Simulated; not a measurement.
Formation energy of RaSe (NiAs-type structure)

Method: PBEsol, scalar-relativistic; no spin polarisation; PAW, 600 eV, 6×6×4 k-mesh, Gaussian smearing of 0.05 eV; PAW files: the program's generated set soft_2.

This is a trial structure: the heavier alkaline earths' oxides and chalcogenides take the rock-salt structure.

It takes space group P6_3/mmc (No. 194, hexagonal). Conventional cell: a = 4.657 Å, b = 4.657 Å, c = 8.192 Å, α = 90.00°, β = 90.00°, γ = 120.00°. Ra (site symmetry -3m) is surrounded by 6 Se at 3.38 Å. Around Se (site symmetry -6m2) lie 6 Ra at 3.38 Å. (Shells end 15 % past the nearest neighbour.)

The elements were computed in their standard states with the same datasets, cutoff and functional (metals past bismuth relaxed, though not below 94.5 % of their measured volumes, the rest of the way estimated from pressure and bulk modulus). Absolute energies hang on the potentials; compare differences alone.

Energy of the relaxed cell (4 atoms, smearing extrapolated to zero): -41226.500 eV. Elements, in eV/atom: Ra -15185.392, Se -5424.208.

Question: What is the formation energy?

Answer: [-41226.500 − (2 × -15185.392 + 2 × -5424.208)] / 4 = -1.83 eV/atom, or -176 kJ per mole of atoms.

The value is for 0 K, without zero-point energy. Uncorrected semilocal values for oxides, chalcogenides and halides often miss by tenths of an eV an atom. A negative value shows stability against the elements alone, not against other compounds or structures.

Formal charges Ra²⁺, Se²⁻ balance and leave closed shells on every ion, so a band insulator is expected, and the gap is 2.11 eV.

Kohn–Sham gaps of semilocal functionals lie under measured ones, often by a third or more. For elements this heavy, spin–orbit coupling would shift levels and gaps; it isn't included here.

Wall times with 4 atoms in the input, where recorded: PBEsol fixed-volume relaxation (4 runs), 8.2 to 13 s each; PBEsol single point, 24 s. They ran on 4 threads of AMD EPYC 7R43 (Zen 3). Launch command: `dft run input.yaml --threads 4 --pin off --max-ram 4096MiB --backend cpu --events-out ev --progress --plain --runs-dir out`. Each time covers all that its run computed. The hosts were shared, so the times are rough. The program was a development build.
